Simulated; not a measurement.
MgSe:
```yaml
crystal:
  lattice:
    - [0.00000, 2.73611, 2.73611]
    - [2.73611, 0.00000, 2.73611]
    - [2.73611, 2.73611, 0.00000]
  atoms:
    - { symbol: Se, position: [0.00000, 0.00000, 0.00000] }
    - { symbol: Mg, position: [0.50000, 0.50000, 0.50000] }
```

Relaxed with r²SCAN.

Give charges and volumes of the independent atoms from Bader basins, plane-wave PAW r²SCAN.



| atom | Bader charge (e) | Bader volume (Å³) |
|---|---|---|
| Se1 | -1.69 | 34.9 |
| Mg2 | +1.69 | 6.1 |

Space group Fm-3m (rock salt). The cell was relaxed with r²SCAN under the symmetry of its start.

Potentials: the later of the program's two PAW sets.
